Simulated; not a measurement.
input.yaml

```yaml
crystal:
  lattice:
    - [0.0, 3.4008850264, 3.4516925314]
    - [3.4008850264, 0.0, 3.4516925314]
    - [3.4008850264, 3.4008850264, 0.0]
  atoms:
    - { symbol: Ga, position: [0.0, 0.0, 0.0] }
    - { symbol: Ge, position: [0.25, 0.25, 0.25] }
    - { symbol: Ge, position: [0.75, 0.75, 0.75] }
    - { symbol: Ge, position: [0.5, 0.5, 0.5] }
basis:
  ecutwfc: 420
kpoints:
  mp_grid: { grid: [10, 10, 10] }
hamiltonian:
  xc: pbesol
scf:
  occupations: { method: gaussian, width: 0.1 }
output:
  forces: true
  stress: true
  eigenvalues: true
  write_density: true
  write_potential: true
  elf: true
  volumetric_format: npy
```

Launched with
```bash
dft run input.yaml --threads 1 --pin off --max-ram 1331MiB --backend cpu --events-out ev --progress --plain --runs-dir out
```

Theory: DFT PBEsol, scalar-relativistic, plane waves, PAW.

From the run's log, abridged (iterations and final results):

```
SCF iter   1: F=—  HF=-16502.752869 eV  |F-HF|=—  |Δ(HF+E_count)|=         —  Δρ=1.80e-3  dr2=4.11e-3  ethr=1.77e-3  ⟨swp⟩=5.8  Hψ=12376  notcnv=0
SCF iter   2: F=—  HF=-16502.749726 eV  |F-HF|=—  |Δ(HF+E_count)|=   3.14e-3  Δρ=9.82e-4  dr2=1.38e-3  ethr=7.47e-6  ⟨swp⟩=2.9  Hψ=7582  notcnv=0
SCF iter   3: F=—  HF=-16502.749372 eV  |F-HF|=—  |Δ(HF+E_count)|=   3.54e-4  Δρ=4.98e-4  dr2=3.95e-4  ethr=2.50e-6  ⟨swp⟩=2.3  Hψ=3964  notcnv=0
SCF iter   4: F=—  HF=-16502.749246 eV  |F-HF|=—  |Δ(HF+E_count)|=   1.26e-4  Δρ=1.21e-4  dr2=1.06e-5  ethr=7.18e-7  ⟨swp⟩=2.0  Hψ=4544  notcnv=0
SCF iter   5: F=—  HF=-16502.749232 eV  |F-HF|=—  |Δ(HF+E_count)|=   1.44e-5  Δρ=6.03e-5  dr2=2.57e-6  ethr=1.93e-8  ⟨swp⟩=2.0  Hψ=6063  notcnv=0
SCF iter   6: F=—  HF=-16502.749233 eV  |F-HF|=—  |Δ(HF+E_count)|=   9.60e-7  Δρ=1.29e-5  dr2=1.08e-7  ethr=4.68e-9  ⟨swp⟩=2.0  Hψ=4537  notcnv=0
SCF iter   7: F=-16502.749233 eV  HF=-16502.749233 eV  |F-HF|=5.40e-8  |Δ(HF+E_count)|=   2.55e-8  Δρ=6.00e-6  dr2=1.98e-8  ethr=1.82e-10  ⟨swp⟩=9.1  Hψ=21933  notcnv=0
SCF 1 converged in 7 iterations: F = -16502.749233 eV  dr2 = 1.98e-8
SCF converged after 7 iterations
Free energy (F): -16502.749233 eV
Harris-Foulkes:  -16502.749233 eV  (|F-HF|=5.40e-8)
Internal energy: -16502.743630 eV  (E = F + TS)
E sigma→0 (E₀):  -16502.746431 eV
Entropy (-TS):   -0.005603 eV (-1.401 meV/atom)
Fermi energy:    9.809522 eV
--- Per-component energies (eV) ---
  E_band       = -423.141523
  E_kinetic    = 442.493943
  E_local      = -8348.752876  (includes V_loc(G=0)·N_el)
  E_nonlocal   = 1672.234951
  E_hartree    = 3692.329694
  E_xc         = -292.448015
  E_vxc        = -250.307403  (∫ρ·V_xc dr)
  E_paw        = -7871.591777  (= ΣΔE_a)
  E_vpaw       = -1323.473274  (= ΣTr[D̂ρ^β])
  E_aug_tail   = 0.000902  (compensation charges beyond the density's cutoff)
  E_ewald      = -5800.627237
  E_core_change = 3.616786  (= ΣΔE_core)
  E_smearing   = -0.005603  (= −TS)
--- Forces (eV/Å), atoms counted from 1 ---
  atom   1  Ga     0.00000000     0.00000000     0.00000000
  atom   2  Ge     0.00000000     0.00000000     0.00000000
  atom   3  Ge     0.00000000     0.00000000     0.00000000
  atom   4  Ge     0.00000000     0.00000000     0.00000000
--- Stress (GPa, compression-positive) ---
       -5.458368       0.000000       0.000000
        0.000000      -5.458368       0.000000
        0.000000       0.000000      -5.271691
  P = ⅓ Tr σ = -5.3961 GPa (-53.961 kbar)
--- Band table (eV; the first three rows and the last of 102) ---
  k-point 0: bands = ["-14.8740", "-14.8712", "-14.8671", "-14.8671", "-14.8665", "-14.8513", "-14.8490", "-14.8490", "-14.8139", "-14.8134", "-14.8043", "-14.8015", "-14.7934", "-14.7910", "-14.7910", "-4.9889", "-4.9883", "-4.9883", "-4.9667", "-4.9654", "-2.4860", "3.9878", "5.0801", "8.2616", "8.2616", "8.3568", "8.3962", "8.5659", "8.5659", "8.5902", "9.8866", "10.1516", "10.1516"]
  k-point 1: bands = ["-14.8725", "-14.8698", "-14.8691", "-14.8687", "-14.8681", "-14.8494", "-14.8478", "-14.8458", "-14.8152", "-14.8146", "-14.8047", "-14.8020", "-14.7940", "-14.7914", "-14.7903", "-4.9893", "-4.9881", "-4.9878", "-4.9669", "-4.9655", "-2.3924", "3.7942", "4.8164", "7.5328", "7.8649", "7.8829", "7.9555", "9.0525", "9.0530", "9.8422", "9.9455", "9.9849", "10.9361"]
  k-point 2: bands = ["-14.8725", "-14.8723", "-14.8713", "-14.8677", "-14.8651", "-14.8463", "-14.8452", "-14.8395", "-14.8187", "-14.8180", "-14.8060", "-14.8036", "-14.7976", "-14.7902", "-14.7886", "-4.9912", "-4.9869", "-4.9865", "-4.9673", "-4.9658", "-2.1120", "3.1006", "4.3447", "6.8041", "7.5138", "7.5172", "8.0789", "8.9357", "9.0675", "10.3005", "10.3814", "11.6015", "12.6001"]
  k-point 101: bands = ["-14.8837", "-14.8837", "-14.8646", "-14.8559", "-14.8554", "-14.8392", "-14.8392", "-14.8319", "-14.8293", "-14.8213", "-14.8144", "-14.8102", "-14.8094", "-14.7808", "-14.7808", "-5.0028", "-4.9781", "-4.9781", "-4.9755", "-4.9646", "0.3076", "0.7559", "2.5940", "4.1069", "5.1711", "5.1711", "12.5997", "12.7474", "12.7474", "13.0935", "13.4527", "13.4527", "13.8587"]
```

Self-consistency was reached.

The PBEsol single point behind this (4 atoms in its input) took 9.3 s of wall time on one thread (processor not recorded). The program was a development build.
